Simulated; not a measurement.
AgI (rock salt, space group No. 225) under volume change, the unnamed program at the PBEsol level (PAW), scaled uniformly.

| V (Å³/atom) | E − E(relaxed) (meV/atom) | P (GPa) | gap on the k-mesh (eV) |
|---|---|---|---|
| 24.389 | ___ | ___ | ___ |
| 25.193 | 16.2 | 3.44 | 0.20 |
| 25.997 | ___ | ___ | ___ |
| 26.801 | 0.0 | 0.00 | 0.38 |
| 27.605 | 3.3 | -1.28 | 0.47 |
| 28.409 | 12.4 | -2.33 | 0.54 |
| 29.213 | 26.4 | -3.20 | 0.62 |

Problem. What belongs in the gaps?

Solution. 
- 25.997, E − E(relaxed) (meV/atom): 3.8
- 25.997, P (GPa): 1.56
- 25.997, gap on the k-mesh (eV): 0.29
- 24.389, E − E(relaxed) (meV/atom): 39.0
- 24.389, P (GPa): 5.73
- 24.389, gap on the k-mesh (eV): 0.10

Problem. What does a third-order Birch–Murnaghan fit give for V₀, B₀ and B′?

Solution. V₀ = 26.80 Å³/atom, B₀ = 47.0 GPa, B′ = 5.4.

Space group Fm-3m (rock salt). This is a known high-pressure phase of the composition, relaxed here at zero pressure and then scaled in volume, all without thermal motion. Symmetry was held in the PBEsol relaxation; whether a distortion lowers the energy is not shown. No spin polarisation was allowed. Spin–orbit coupling is left out wherever it is not named.

Potentials: the later of the program's two PAW sets.
